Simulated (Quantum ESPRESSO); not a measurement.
## ZrCl2: field gradients at the nuclei

```xyz
3
Lattice="1.7024 0.9829 6.6589 -1.7024 0.9829 6.6589 0.0000 -1.9658 6.6589" Properties=species:S:1:pos:R:3 pbc="T T T"
Zr     0.0000     0.0000     0.0014
Cl     0.0000     0.0000     8.3725
Cl     0.0000     0.0000     4.9484
```
Geometry: a computed entry of the Materials Project; it was not checked against measured cells. It is ZrCl2 in R3m; whether this form has been observed was not checked. Stability against distortions was not tested. The run has no spin polarisation.

Convention: |Vzz| is the largest principal value, η_Q = (Vxx − Vyy)/Vzz, |C_Q| = |eQVzz/h|. Cores are frozen. Against all-electron runs on small test molecules, this scheme's |Vzz| missed by −3 to −9 % on Cl. Zr had no test against all-electron runs.

Quadrupole moments taken as inputs (sizes, barn, from the tables of PySCF and pymatgen): ⁹¹Zr 0.176, ³⁵Cl 0.0817.

Task: What do the calculations give at each independent site (field gradients by the PAW reconstruction of the field gradient on a scalar-relativistic PBE ground state (a modified build of Quantum ESPRESSO, JTH datasets), 25 Ha, k-mesh 8×8×8 through Γ)?

Result: 
```
site          site symmetry  Vzz (a.u.)   η_Q  ∣C_Q∣ (MHz)
------------  -------------  ----------  ----  -----------
Zr (atom 1)              3m       0.291  0.00  12.0 (⁹¹Zr)
Cl1 (atom 2)             3m       0.053  0.00  1.02 (³⁵Cl)
Cl2 (atom 3)             3m       0.050  0.00  0.95 (³⁵Cl)
```
